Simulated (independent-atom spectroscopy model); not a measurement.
## Angle-resolved photoemission from 0.4 nm MoSe₂ on SrTiO₃

Calculated: angle-resolved photoelectron peak ratio of a uniform film on a substrate, with effective attenuation lengths from TPP-2M inelastic mean free paths (nominal band gaps) corrected for elastic scattering by the single-scattering albedo, Dirac-Hartree-Slater cross sections, magic-angle geometry in the dipole approximation. Angles are from the surface normal. Film MoSe₂ (6.66 g/cm³) on SrTiO₃ (5.12 g/cm³), photon energy 1253.6 eV, peaks Mo 3d5/2 (film) and O 1s (substrate).

Attenuation lengths: 1.58 nm for the film peak in the film, 1.18 nm for the substrate peak in the film and 1.25 nm in the substrate.

The ratio is R = R∞·[1 − exp(−d/(L_f cos θ))]/exp(−d/(L_s cos θ)), with L_f and L_s the first two lengths and R∞ = 0.7872 the ratio of the bulk signals, which holds the third.

```tsv
emission angle (°)	film/substrate ratio
0	0.248
10	0.252
20	0.267
30	0.296
40	0.346
45	0.384
50	0.435
55	0.508
```
